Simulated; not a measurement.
SnO (space group Cmce)

```
SnO
1.0
    2.24974    -2.49778     0.00000
    2.24974     2.49778     0.00000
    0.00000     0.00000    11.77622
Sn O
4 4
Direct
  0.06141   0.93859   0.99724
  0.93859   0.06141   0.49724
  0.43870   0.56130   0.23199
  0.56130   0.43870   0.73199
  0.47826   0.52174   0.05172
  0.52174   0.47826   0.55172
  0.02185   0.97815   0.17751
  0.97815   0.02185   0.67751
```

The slice is a (110) plane (indices of the conventional cell) through the point (0.478, 0.522, 0.052) (fractional), spanned by u = [100] and v = [001] in vectors of this cell: u (3.36 Å) and v (11.78 Å, at 90° to u). It covers one period; positions are fractions (u, v).

Method: LDA (plane waves to 420 eV, PAW, scalar-relativistic). k mesh 10×10×3. These are valence fields of a PAW run, semicore shells included where kept as valence: close to a nucleus they are smooth pseudo fields. SnO was relaxed with its symmetry unable to fall. The relaxation of SnO began in Cmc2_1 and ended in this group. This structure of SnO comes from the Materials Project and wasn't matched to a measured cell, so whether it has been observed is unchecked; the measured ambient cells at hand have space group No. 129.

Task: Sketch the electrostatic potential energy of an electron, from the cell's mean on this plane as a map.

Result: 
```
|xxxxxx##==--++xxxx|
|xxxx%%**==--==**xx|
|@@@@@@##++==++##%%|
|@@@@@@%%##**##%%@@|
|@@@@@@%%%%%%%%%%@@|
|%%##%%%%%%%%@@@@%%|
|--::--**##%%%%##++|
|  xx    ++####==  |
|xxxxxx  ::**++  xx|
|xxxxxxxx  ++==  xx|
|xxxxxx    ++==  xx|
|xxxxxx  --****..  |
|      ::**####++..|
|xxxx==**##%%%%%%++|
|xxxxxx######%%##xx|
|xxxxxx******####xx|
|xxxxxx**++++####xx|
|xxxx****++++**%%%%|
|@@@@%%##****##%%@@|
|@@@@%%%%####%%@@@@|
|@@@@@@%%%%%%%%@@@@|
|##%%%%@@@@%%%%%%##|
|..==**%%%%%%**==..|
|xx  ..**##**::  xx|
|xxxx  --**==  xxxx|
|xxxx  ..++::  xxxx|
|xxxx  ::++--  xxxx|
|xxxx  ==**++  xxxx|
|    --######==    |
|xxxx##%%%%####++xx|
|xxxxxx%%######xxxx|
|xxxxxx##**++**xxxx|
```
Scale: ten equal steps from -2.00 (start of ' ') to 6.78 (end of '@'), in the order ' .:-=+*#%@'. Values: electrostatic potential energy of an electron, from the cell's mean, in eV. The map has 9 points along u (two characters each, u = 0 at the left) and 32 along v (v = 0 in the bottom row). Points within 0.9 Å of a nucleus are blanked (x), as the pseudised field means little there. Values under -2 eV are set to -2. The zero, the cell's mean, hangs on the PAW cores.
